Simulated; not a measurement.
Input file for the program:

Input:
```yaml
crystal:
  lattice:
    - [1.5619831345, -5.5695671205, 0.0]
    - [1.5619831345, 5.5695671205, 0.0]
    - [0.0, 0.0, 4.9533560994]
  atoms:
    - { symbol: Mo, position: [0.9067723287, 0.0932276713, 0.4977455146] }
    - { symbol: Mo, position: [0.0932276713, 0.9067723287, 0.9977455146] }
    - { symbol: P, position: [0.5699052906, 0.4300947094, 0.3798705255] }
    - { symbol: P, position: [0.4300947094, 0.5699052906, 0.8798705255] }
    - { symbol: P, position: [0.2968079019, 0.7031920981, 0.1973939599] }
    - { symbol: P, position: [0.7031920981, 0.2968079019, 0.6973939599] }
kpoints:
  mp_grid: { grid: [14, 14, 8] }
  band_path:
    path:
      - [[0.0, 0.0, 0.0], [-0.5, 0.5, 0.0], [-0.2696630012, 0.7303369988, 0.0]]  # Γ-Y-C_0
      - [[0.2696630012, 0.2696630012, 0.0], [0.0, 0.0, 0.0], [0.0, 0.0, 0.5], [0.2696630012, 0.2696630012, 0.5]]  # Σ_0-Γ-Z-A_0
      - [[-0.2696630012, 0.7303369988, 0.5], [-0.5, 0.5, 0.5], [-0.5, 0.5, 0.0]]  # E_0-T-Y
      - [[0.0, 0.0, 0.0], [0.0, 0.5, 0.0], [0.0, 0.5, 0.5], [0.0, 0.0, 0.5], [-0.5, 0.5, 0.5]]  # Γ-S-R-Z-T
    npoints: 10
basis: { xc_grid: 2 }
hamiltonian:
  xc: pbesol
  pseudopotentials: { kind: paw }
scf:
  n_extra_bands: 12
  convergence: { dr2_threshold: 0.0000000001 }
  occupations: { method: gaussian, width: 0.05 }
checkpoint: { write: metal.run }
output:
  forces: true
  stress: true
  eigenvalues: true
  cutoff_correction: 700 eV
  dos:
    e_range: [-15.0, 12.0]
    de: 0.05
    nscf_kmesh: { grid: [21, 21, 13] }
    projected: { site_lists: { cell: [Mo, P] } }
```

Output (shortened):

```
Pseudopotential: Mo, paw, valence charge 14
Pseudopotential: P, paw, valence charge 5
Functional definition: PBEsol
Crystal: 6 atoms, lattice volume = 86.184 Å³
Basis set: ecut = 420 eV, 1687 PW (Γ), exchange–correlation on 80×80×72 points (8 copies of the dense FFT grid, shifted against one another)
Bands: 36, of which v1, the nominal top of the filled ones, is band 24 counted from 1 (23 counted from 0)
Symmetry: 4 space group operations
Space group: Cmc21 (ITA 36), of the structure as read, at distance tolerance 4.4e-5 Å
k-points: 285 of 1568 (time reversal used)
SCF iter   1: F=—  HF=-12758.904408 eV  |F-HF|=—  |Δ(HF+E_count)|=         —  Δρ=7.15e-3  dr2=3.33e-2  ethr=1.77e-3  ⟨swp⟩=6.2  Hψ=48982  notcnv=0  defer=238
preconditioner: auto → Kerker (q_TF=auto, 2.475 Å⁻¹)
SCF iter   2: F=—  HF=-12758.901684 eV  |F-HF|=—  |Δ(HF+E_count)|=   2.72e-3  Δρ=4.06e-3  dr2=1.16e-2  ethr=6.95e-5  ⟨swp⟩=1.1  Hψ=12566  notcnv=0  defer=533
SCF iter   3: F=—  HF=-12758.899869 eV  |F-HF|=—  |Δ(HF+E_count)|=   1.82e-3  Δρ=4.50e-4  dr2=2.51e-4  ethr=2.43e-5  ⟨swp⟩=2.6  Hψ=13237  notcnv=0  defer=533
SCF iter   4: F=—  HF=-12758.899806 eV  |F-HF|=—  |Δ(HF+E_count)|=   6.26e-5  Δρ=1.38e-4  dr2=1.15e-5  ethr=5.23e-7  ⟨swp⟩=2.3  Hψ=13226  notcnv=0  defer=533
SCF iter   5: F=—  HF=-12758.899805 eV  |F-HF|=—  |Δ(HF+E_count)|=   1.63e-6  Δρ=2.45e-5  dr2=6.86e-7  ethr=2.39e-8  ⟨swp⟩=2.5  Hψ=13396  notcnv=0  defer=533
SCF iter   6: F=—  HF=-12758.899807 eV  |F-HF|=—  |Δ(HF+E_count)|=   2.04e-6  Δρ=5.09e-6  dr2=3.28e-8  ethr=1.43e-9  ⟨swp⟩=2.5  Hψ=12888  notcnv=0  defer=533
SCF iter   7: F=—  HF=-12758.899807 eV  |F-HF|=—  |Δ(HF+E_count)|=   5.37e-9  Δρ=9.03e-7  dr2=7.89e-10  ethr=6.84e-11  ⟨swp⟩=2.2  Hψ=12517  notcnv=0  defer=533
SCF iter   8: F=-12758.899807 eV  HF=-12758.899807 eV  |F-HF|=7.28e-12  |Δ(HF+E_count)|=  1.02e-10  Δρ=1.90e-7  dr2=3.02e-11  ethr=1.00e-12  ⟨swp⟩=9.5  Hψ=45671  notcnv=0
SCF 1 converged in 8 iterations: F = -12758.899807 eV  dr2 = 3.02e-11
NSCF: frozen V_eff on 114 k-points
NSCF: frozen V_eff on 847 k-points
SCF converged after 8 iterations
Free energy (F): -12758.899807 eV
Harris-Foulkes:  -12758.899807 eV  (|F-HF|=7.28e-12)
Internal energy: -12758.898376 eV  (E = F + TS)
E sigma→0 (E₀):  -12758.899091 eV
Entropy (-TS):   -0.001431 eV (-0.238 meV/atom)
Estimated correction to a cutoff of 700 eV: -0.004149 eV
Fermi energy:    14.926463 eV
--- Per-component energies (eV) ---
  E_band       = -121.397104
  E_kinetic    = 1179.223883
  E_local      = -2493.909875  (includes V_loc(G=0)·N_el)
  E_nonlocal   = 423.767651
  E_hartree    = 900.365921
  E_xc         = -616.507178
  E_vxc        = -709.932990  (∫ρ·V_xc dr)
  E_paw        = -8504.494215  (= ΣΔE_a)
  E_vpaw       = -321.277768  (= ΣTr[D̂ρ^β])
  E_aug_tail   = 0.000103  (compensation charges beyond the density's cutoff)
  E_ewald      = -3647.947648
  E_core_change = 0.602983  (= ΣΔE_core)
  E_smearing   = -0.001431  (= −TS)
  E_closure    = 0.000000  (closes the sum)
  Σ components = -12758.899807   (vs F -12758.899807, Δ=0.00e0)
  [band-id]    e_kinetic+e_local+e_nonlocal+2·e_hartree+e_vxc+e_vpaw+e_augmentation_tail = -121.397154   (vs E_band -121.397104, Δ=-5.02e-5)
--- Forces (eV/Å), atoms counted from 1 ---
  atom   1  Mo     0.00000000    -0.00023530    -0.00051266
  atom   2  Mo     0.00000000     0.00023530    -0.00051266
  atom   3  P      0.00000000    -0.00031254     0.00113779
  atom   4  P      0.00000000     0.00031254     0.00113779
  atom   5  P      0.00000000    -0.00051130    -0.00062478
  atom   6  P      0.00000000     0.00051130    -0.00062478
  max |Σ_I F_I| component: 6.90e-7 eV/Å
--- Stress (GPa, compression-positive) ---
       -0.004959       0.000000       0.000000
        0.000000      -0.001925       0.000000
        0.000000       0.000000      -0.004970
  P = ⅓ Tr σ = -0.0040 GPa (-0.040 kbar)
--- Band table (eV; the first three rows and the last of 285) ---
  k-point 0: bands = ["-45.8847", "-45.8686", "-20.1059", "-20.0669", "-20.0567", "-20.0451", "-19.9748", "-19.9661", "0.0489", "2.5960", "4.8251", "5.5632", "8.2315", "8.7722", "9.9076", "10.4380", "11.0594", "12.5591", "12.5829", "12.6572", "12.9514", …
  k-point 1: bands = ["-45.8841", "-45.8692", "-20.1054", "-20.0661", "-20.0602", "-20.0459", "-19.9732", "-19.9654", "0.1388", "2.5387", "4.8523", "5.3432", "8.2746", "8.9294", "9.2686", "10.9475", "11.2709", "12.2968", "12.5024", "12.6300", "13.3030", …
  k-point 2: bands = ["-45.8823", "-45.8710", "-20.1033", "-20.0691", "-20.0637", "-20.0482", "-19.9695", "-19.9639", "0.4019", "2.3147", "4.9185", "5.0241", "7.9650", "8.4716", "9.7093", "11.3760", "11.6796", "12.0164", "12.2133", "12.6967", "13.6828", …
  k-point 284: bands = ["-45.8766", "-45.8766", "-20.0979", "-20.0979", "-20.0559", "-20.0559", "-19.9566", "-19.9566", "1.8046", "1.8046", "3.6432", "3.6432", "9.5083", "9.5083", "10.7325", "10.7325", "11.9633", "11.9633", "12.1600", "12.1600", "13.3390", …
```

Cost: about 6 core-minutes (a rough figure) on shared cores.

Space group Cmc2_1. The workflow started from a Materials Project entry (that database holds measured and hypothetical structures alike); the Crystallography Open Database copy checked does not list it. Its standing as an ambient phase is unchecked. Symmetry was held in the PBEsol relaxation; whether a distortion lowers the energy is not shown. The run is not spin-polarised. Scalar-relativistic: spin–orbit coupling is off unless named, which matters more the heavier the elements.

Potentials: the later of the program's two PAW sets.

The program is a plane-wave DFT code.
